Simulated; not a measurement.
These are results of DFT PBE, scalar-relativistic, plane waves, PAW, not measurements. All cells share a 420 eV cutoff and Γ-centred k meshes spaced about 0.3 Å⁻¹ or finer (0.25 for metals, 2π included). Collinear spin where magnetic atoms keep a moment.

A search for Mo2Se5 relaxed 16 candidates briefly (structure types from databases with the species swapped, cells proposed by chemical analogy and random cells on Wyckoff sites, of up to 14 atoms) and refined the best few, then tested the leader with random kicks.

The zero of energy is the elements' standard structures at the same level; no fitted shifts are applied.

Question: What did the search find?

Answer: Space group P2_1/m (No. 11), monoclinic, a = 5.738 Å, b = 3.339 Å, c = 18.903 Å, β = 91.1°. Around Mo on its first site lie 6 Se at 2.54–2.55 Å; Mo on its second site has 6 Se at 2.54 Å; Se on its first site is surrounded by 3 Mo at 2.54–2.55 Å; around Se on its second site lie 3 Mo at 2.54 Å; around Se on its third site lie 3 Mo at 2.54 Å; 2 more sites not described. It came from a cell proposed by chemical analogy (P2_1/m). The next of the refined candidates lies 114 meV/atom higher. Its energy over the elements is −0.533 eV/atom, and it has a gap of 0.27 eV on the mesh, with no moments. Its phonons weren't computed. With its atoms moved at random it came back. 1 candidate of the short list didn't finish refining.

```cif
data_structure
_symmetry_space_group_name_H-M 'P 1'
_symmetry_Int_Tables_number 1
_cell_length_a 5.7380
_cell_length_b 3.3393
_cell_length_c 18.9032
_cell_angle_alpha 90.000
_cell_angle_beta 91.142
_cell_angle_gamma 90.000
_cell_volume 362.13
loop_
_atom_site_label
_atom_site_type_symbol
_atom_site_fract_x
_atom_site_fract_y
_atom_site_fract_z
_atom_site_occupancy
Mo1 Mo 0.59424 0.25000 0.70003 1
Mo2 Mo 0.09399 0.75000 0.70015 1
Mo3 Mo 0.90601 0.25000 0.29985 1
Mo4 Mo 0.40576 0.75000 0.29997 1
Se1 Se 0.43384 0.75000 0.78827 1
Se2 Se 0.42214 0.75000 0.61190 1
Se3 Se 0.92229 0.25000 0.61189 1
Se4 Se 0.93377 0.25000 0.78837 1
Se5 Se 0.87145 0.25000 0.02196 1
Se6 Se 0.12855 0.75000 0.97804 1
Se7 Se 0.06623 0.75000 0.21163 1
Se8 Se 0.07771 0.75000 0.38811 1
Se9 Se 0.57786 0.25000 0.38810 1
Se10 Se 0.56616 0.25000 0.21173 1
```

It is the lowest that this search found, not a proven ground state; larger cells weren't tried, and a mixture of other phases may lie lower. Weakly bound directions are ill-defined at this level, which has no dispersion term. Kohn–Sham gaps at this level usually fall short of measured ones. The reference form of Se is held partly by dispersion forces, which this level lacks. Small gaps are read on the mesh alone, and bands can cross between its points. The runs of the search kept here took about 140 CPU minutes on Intel(R) Xeon(R) Gold 6455B (Sapphire Rapids), a shared host. Some candidate types were left out of the draw beforehand, so a known form may be missing.
